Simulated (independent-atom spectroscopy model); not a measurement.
Simulated: refractive index n = 1 − δ + i β from Henke atomic scattering factors, independent atoms; the tables cover 30 eV to 30 keV.

The intended calculation: TlW₂Cl₆O₂, density 4.799 g/cm³, photon energy 676.8 eV.

Question: The run returned δ = 1.235e-04 and β = 5.907e-05. What was wrong with the input?

Answer: The density was typed ten times too small, and δ and β scale with it. The sound input gives δ = 1.235e-03 and β = 5.907e-04. The typed input was:

```yaml
formula: TlW2Cl6O2
density: 0.4799   # g/cm3
photon_energy: 676.8   # eV
```
